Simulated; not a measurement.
# KAcSe2 in the NaFeO2-type structure

The computed numbers are results of PBEsol, scalar-relativistic (no spin polarisation) in a plane-wave PAW code at 600 eV, 6×6×6 k-mesh, Gaussian smearing of 0.05 eV. The datasets are the program's generated set soft_2.

```cif
data_structure
_symmetry_space_group_name_H-M 'R-3m:H'
_symmetry_Int_Tables_number 166
_cell_length_a 4.5226
_cell_length_b 4.5226
_cell_length_c 22.7040
_cell_angle_alpha 90.000
_cell_angle_beta 90.000
_cell_angle_gamma 120.000
_cell_volume 402.18
loop_
_atom_site_label
_atom_site_type_symbol
_atom_site_symmetry_multiplicity
_atom_site_Wyckoff_symbol
_atom_site_fract_x
_atom_site_fract_y
_atom_site_fract_z
_atom_site_occupancy
K1 K 3 b 0.66667 0.33333 0.83333 1
Ac1 Ac 3 a 0.00000 0.00000 0.00000 1
Se1 Se 6 c 0.33333 0.66667 0.92677 1
```

The cell came from substitution into a structure type; whether the compound takes it is for experiment to say.

The cell above was scaled in volume, and shape and atoms were relaxed at each volume within its symmetry. Energies are counted from the cell above.

Cell and atoms are those of this level's equilibrium.

| V (Å³/atom) | ΔE (meV/atom) | P (GPa) | gap on the mesh (eV) |
| --- | --- | --- | --- |
| 32.17 | 5.3 | 1.35 | 2.30 |
| 32.84 | 1.2 | 0.62 | 2.34 |
| 33.51 | 0.0 | -0.04 | 2.38 |
| 34.19 | 1.3 | -0.61 | 2.42 |
| 34.86 | 5.0 | -1.12 | 2.45 |

Question: What do the points give for the equilibrium volume, the bulk modulus and its pressure derivative (third-order Birch–Murnaghan)?

Answer: V0 = 33.49 Å³/atom, B0 = 31 GPa, B0′ = 4.8.

B0·V0 = 30.6 GPa × 33.49 Å³ = 6.39 eV/atom sets the scale: near the minimum ΔE ≈ ½ B0 V0 x², with x = V/V0 − 1, and a pressure of 0.3 GPa squeezes the volume by about 1 %. At the ends of the curve: x = −3.9 % predicts 4.9 meV/atom and the run gives 5.3; x = +4.1 % predicts 5.4 meV/atom and the run gives 5.0. Compression costs more and expansion less than the parabola says, since the crystal stiffens as it shrinks; B0′ measures that.

Semilocal functionals underestimate band gaps, commonly by a third or more. No spin–orbit coupling, a notable omission for heavy elements.

Wall times with 4 atoms in the input, where recorded: PBEsol fixed-volume relaxation (4 runs), 19 to 22 s each; PBEsol single point, 25 s. They ran on 4 threads of Arm Neoverse V1. Launch command: `dft run input.yaml --threads 4 --pin off --max-ram 4096MiB --backend cpu --events-out ev --progress --plain --runs-dir out`. The times give a sense of scale, and aren't a controlled comparison. The hosts were shared with other jobs. The program was a development build.
